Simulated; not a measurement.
Input file for the program:

Input:
```yaml
crystal:
  lattice:
    - [0.0, 5.0591227919, 5.0591227919]
    - [5.0591227919, 0.0, 5.0591227919]
    - [5.0591227919, 5.0591227919, 0.0]
  atoms:
    - { symbol: Rb, position: [0.75, 0.75, 0.75] }
    - { symbol: Rb, position: [0.25, 0.25, 0.25] }
    - { symbol: In, position: [0.0, 0.0, 0.0] }
    - { symbol: Ag, position: [0.5, 0.5, 0.5] }
    - { symbol: Cl, position: [0.7538056948, 0.2461943052, 0.2461943052] }
    - { symbol: Cl, position: [0.2461943052, 0.7538056948, 0.7538056948] }
    - { symbol: Cl, position: [0.2461943052, 0.7538056948, 0.2461943052] }
    - { symbol: Cl, position: [0.7538056948, 0.2461943052, 0.7538056948] }
    - { symbol: Cl, position: [0.2461943052, 0.2461943052, 0.7538056948] }
    - { symbol: Cl, position: [0.7538056948, 0.7538056948, 0.2461943052] }
kpoints:
  mp_grid: { grid: [4, 4, 4] }
hamiltonian:
  xc: lda
  pseudopotentials: { kind: paw }
scf:
  occupations: { method: fixed }
phonons:
  method: dfpt
  response_accuracy: low
  qmesh: [2, 2, 2]
  interpolated_qmesh: [9, 9, 9]
  dielectric: true
  rigid_motions: translations
  temperatures: { t_max: 1000, t_step: 50 }
  qpath:
    path:
      - [[0.0, 0.0, 0.0], [0.5, 0.0, 0.5], [0.625, 0.25, 0.625]]  # Γ-X-U
      - [[0.375, 0.375, 0.75], [0.0, 0.0, 0.0], [0.5, 0.5, 0.5], [0.5, 0.25, 0.75], [0.5, 0.0, 0.5]]  # K-Γ-L-W-X
    npoints: 13
```

Output (shortened):

```
WARN phonons: the dynamical matrix that this run interpolates holds no multipole term above the dipole-dipole one, and a site of this crystal is no centre of …
Pseudopotential: Rb, paw, valence charge 9
Pseudopotential: In, paw, valence charge 13
Pseudopotential: Ag, paw, valence charge 19
Pseudopotential: Cl, paw, valence charge 7
Functional definition: SPW92
Crystal: 10 atoms, lattice volume = 258.974 Å³
Basis set: ecut = 420 eV, 5029 PW (Γ), exchange–correlation on 96×96×96 points (8 copies of the dense FFT grid, shifted against one another)
Bands: 56, of which v1, the nominal top of the filled ones, is band 46 counted from 1 (45 counted from 0)
Symmetry: 48 space group operations
k-points: 36 of 64 (irreducible under 1 space group operation, time reversal used)
SCF 1 converged in 10 iterations: F = -25534.717775 eV  dr2 = 2.74e-11
── the response to a field inside a basis, on 6×6×6 k-points: an SCF that follows is theirs, and a resumed run solves both again ──
Crystal: 10 atoms, lattice volume = 258.974 Å³
Bands: 47, of which v1, the nominal top of the filled ones, is band 46 counted from 1 (45 counted from 0)
k-points: 28 of 216 (irreducible under 12 space group operations)
SCF 1 converged in 5 iterations: F = -25534.373061 eV  dr2 = 8.65e-8
WARN: on the 9×9×9 q-mesh 77 entries of the irreducible table, 2.111e0 modes per cell, the lowest at -53.51 cm⁻¹, stand at or below zero and are read as no …
SCF converged after 10 iterations
Free energy (F): -25534.717775 eV
Harris-Foulkes:  -25534.717775 eV  (|F-HF|=1.46e-11)
Internal energy: -25534.717775 eV  (E = F + TS)
E sigma→0 (E₀):  -25534.717775 eV
Fermi energy:    4.658637 eV
--- Per-component energies (eV) ---
  E_band       = -728.062149
  E_kinetic    = 2128.712540
  E_local      = -7999.688243  (includes V_loc(G=0)·N_el)
  E_nonlocal   = 999.058525
  E_hartree    = 3137.653430
  E_xc         = -1289.525882
  E_vxc        = -1335.820045  (∫ρ·V_xc dr)
  E_paw        = -16591.211824  (= ΣΔE_a)
  E_vpaw       = -795.632586  (= ΣTr[D̂ρ^β])
  E_aug_tail   = 0.000874  (compensation charges beyond the density's cutoff)
  E_ewald      = -5922.412008
  E_core_change = 2.694813  (= ΣΔE_core)
  E_smearing   =  0.000000  (= −TS)
  E_closure    =  0.000000  (closes the sum)
  Σ components = -25534.717775   (vs F -25534.717775, Δ=0.00e0)
--- Band table (eV; the first three rows and the last of 36) ---
  k-point 0: bands = ["-85.2106", "-48.8074", "-48.8074", "-48.8074", "-20.8123", "-20.8069", "-10.3740", "-10.3566", "-10.3566", "-9.6742", "-9.6742", "-9.6742", "-9.2450", "-9.2450", "-9.2450", "-8.4142", "-8.4142", "-4.9873", "-4.9873", "-4.9873", …
  k-point 1: bands = ["-85.2106", "-48.8074", "-48.8074", "-48.8074", "-20.8115", "-20.8076", "-10.3677", "-10.3677", "-10.3032", "-9.7841", "-9.6530", "-9.6530", "-9.2448", "-9.2448", "-9.2446", "-8.4325", "-8.4325", "-4.9671", "-4.9671", "-4.9389", …
  k-point 2: bands = ["-85.2106", "-48.8074", "-48.8074", "-48.8074", "-20.8094", "-20.8094", "-10.3782", "-10.3782", "-10.1813", "-9.9440", "-9.6319", "-9.6319", "-9.2446", "-9.2446", "-9.2443", "-8.4512", "-8.4512", "-4.9338", "-4.9338", "-4.9316", …
  k-point 35: bands = ["-85.2106", "-48.8074", "-48.8074", "-48.8074", "-20.8094", "-20.8094", "-10.3782", "-10.3782", "-10.1813", "-9.9440", "-9.6319", "-9.6319", "-9.2446", "-9.2446", "-9.2443", "-8.4512", "-8.4512", "-4.9338", "-4.9338", "-4.9316", …
--- Phonons (Γ-DFPT): 5 representative perturbations + reference, on 36 of 64 k-points (Σ response iterations 15) ---
  ASR residual: 5.907e-4 → 0.000e0 eV/Å²; symmetrization residual: 1.618e-4 eV/Å²
  ASR residual per site (eV/Å²): 1.21e-5 1.21e-5 5.91e-4 3.01e-4 4.79e-4 4.79e-4 4.79e-4 4.79e-4 4.79e-4 4.79e-4
  Γ frequencies (cm⁻¹): -53.51 -53.51 -53.51 0.00 0.00 0.00 41.24 41.24 41.24 41.75 41.75 41.75 63.95 63.95 63.95 75.22 75.22 75.22 119.88 119.88 119.88 141.07 141.07 141.07 186.13 186.13 283.95 283.95 283.95 308.27
  ε∞ (high-frequency dielectric tensor):
        4.121366     0.000000     0.000000
        0.000000     4.121366     0.000000
        0.000000     0.000000     4.121366
  ε⁰ (static dielectric tensor): not given — an optical mode at Γ is not stable, and the ionic part, a sum over the modes at Γ, is formed only where all of …
  softest optical mode at Γ: -53.51 cm⁻¹; the repairs (sum rule, projections) moved no ω² at Γ by more than (6.40 cm⁻¹)²
  Born effective charges Z* (e; rows j = field, columns β = displacement):
    site 0:
         1.29508    0.00000    0.00000
         0.00000    1.29508    0.00000
         0.00000    0.00000    1.29508
    site 1:
         1.29508    0.00000    0.00000
         0.00000    1.29508    0.00000
         0.00000    0.00000    1.29508
    site 2:
         3.61445    0.00000    0.00000
         0.00000    3.61445    0.00000
         0.00000    0.00000    3.61445
    site 3:
         1.20256    0.00000    0.00000
         0.00000    1.20256    0.00000
         0.00000    0.00000    1.20256
    site 4:
        -1.90618    0.00000    0.00000
         0.00000   -0.89870    0.00000
         0.00000    0.00000   -0.89870
    site 5:
        -1.90618    0.00000    0.00000
         0.00000   -0.89870    0.00000
         0.00000    0.00000   -0.89870
    site 6:
        -0.89870    0.00000    0.00000
         0.00000   -1.90618    0.00000
         0.00000    0.00000   -0.89870
    site 7:
        -0.89870    0.00000    0.00000
         0.00000   -1.90618    0.00000
         0.00000    0.00000   -0.89870
    site 8:
        -0.89870    0.00000    0.00000
         0.00000   -0.89870    0.00000
         0.00000    0.00000   -1.90618
    site 9:
        -0.89870    0.00000    0.00000
         0.00000   -0.89870    0.00000
         0.00000    0.00000   -1.90618
  Z* charge neutrality: 1.527e-2 e pre-enforcement
  solved inside a basis spanned on kpoints, on 6×6×6 k-points, its susceptibility summed on 8×8×8: ε∞ is read to err by 2.3e-2, Z* by 2.6e-2 e (field_mesh …
  optical modes at Γ without the LO–TO term, one row a degenerate level:
      ω (cm⁻¹)  modes    IR ((D/Å)²/amu)
        -53.51      3             0.0000
         41.24      3             3.6357
         41.75      3             0.0000
         63.95      3             0.0000
         75.22      3             8.2505
        119.88      3             0.0000
        141.07      3             2.1335
        186.13      2             0.0000
        283.95      3            17.9954
        308.27      1             0.0000
  optical modes at Γ + LO–TO along q̂ = [1.0000, 0.0000, 0.0000]:
      ω (cm⁻¹)  modes    IR ((D/Å)²/amu)
        -53.51      3             0.0000
         41.24      2             2.4238
         41.75      3             0.0000
         50.12      1             0.1182
         63.95      3             0.0000
         75.22      2             5.5004
        104.06      1             1.9671
        119.88      3             0.0000
        141.07      2             1.4223
        147.70      1             1.1937
        186.13      2             0.0000
        283.95      2            11.9969
        306.69      1             7.3928
        308.27      1             0.0000
  optical modes at Γ + LO–TO along q̂ = [0.0000, 1.0000, 0.0000]:
      ω (cm⁻¹)  modes    IR ((D/Å)²/amu)
        -53.51      3             0.0000
         41.24      2             2.4238
         41.75      3             0.0000
         50.12      1             0.1182
         63.95      3             0.0000
         75.22      2             5.5004
        104.06      1             1.9671
        119.88      3             0.0000
        141.07      2             1.4223
        147.70      1             1.1937
        186.13      2             0.0000
        283.95      2            11.9969
        306.69      1             7.3928
        308.27      1             0.0000
  optical modes at Γ + LO–TO along q̂ = [0.0000, 0.0000, 1.0000]:
      ω (cm⁻¹)  modes    IR ((D/Å)²/amu)
        -53.51      3             0.0000
         41.24      2             2.4238
         41.75      3             0.0000
         50.12      1             0.1182
         63.95      3             0.0000
         75.22      2             5.5004
        104.06      1             1.9671
        119.88      3             0.0000
        141.07      2             1.4223
        147.70      1             1.1937
        186.13      2             0.0000
        283.95      2            11.9969
        306.69      1             7.3928
        308.27      1             0.0000
  non-analytic LO–TO correction: the dipole-dipole term of the run's Born effective charges and high-frequency dielectric tensor (where they are solved with …
--- Phonons (arbitrary-q DFPT): 3 irreducible q on the 2×2×2 mesh ---
  q = [0.0000, 0.0000, 0.0000] (star 1, of the zone-centre solve; hermiticity 1.87e-5, symmetrization 9.33e-6): -53.51 -53.51 -53.51  0.00 0.00 0.00 41.24 41.24 41.24 41.75 41.75 41.75 63.95 63.95 63.95 75.22 75.22 75.22 119.88 119.88 119.88 141.07 141.07 …
  q = [0.0000, 0.0000, -0.5000] (star 4, 5 solved perturbations in 132 linear systems a pass and spin channel, the states on 36 of 64 k-point pairs; hermiticity 1.76e-5, symmetrization 1.32e-6): -29.26 -20.12 -20.12 33.62 33.62 39.36 39.36 41.58 42.21 42.21 …
  q = [0.0000, -0.5000, -0.5000] (star 3, 11 solved perturbations in 178 linear systems a pass and spin channel, the states on 36 of 64 k-point pairs; hermiticity 3.69e-5, symmetrization 2.99e-6): -52.32 34.14 34.14 35.35 35.45 35.45 42.99 42.99 44.30 44.30 …
  sum rule: each row above includes the acoustic sum rule's correction from the zone centre's row sums; it moved no ω² by more than (1.92 cm⁻¹)²
  mesh force constants: q→R imaginary residual 3.75e-17; ASR residual 5.907e-4 → 0.000e0 eV/Å²; symmetrization residual 1.243e-14 eV/Å²
  interpolated dispersion: 81 rows × 30 modes
  density of states and harmonic sums: on the 9×9×9 q-mesh, interpolated from the force constants of a 2×2×2 supercell (with the dipole–dipole term)
  largest difference from the sums on the solved wave vectors: F 1.64e-1 eV, S 2.08e-4 and C_V 4.39e-5 eV/K
  zero-point energy: 0.200922 eV/cell   skipped modes (ω ≤ 0): 80, of them read as no rigid motion or as one in doubt …
```

Cost: about 13 core-minutes (a rough figure) on shared cores.

Space group Fm-3m. The first step of the workflow began from a Materials Project structure, measured or hypothetical; the Crystallography Open Database copy checked does not list it. Its standing as an ambient phase is unchecked. Symmetry was held in the LDA relaxation. At this level the phase is dynamically unstable (imaginary phonons). The run is not spin-polarised. Scalar-relativistic: spin–orbit coupling is off unless named, which matters more the heavier the elements.

Potentials: the later of the program's two PAW sets.

The program is a plane-wave DFT code.
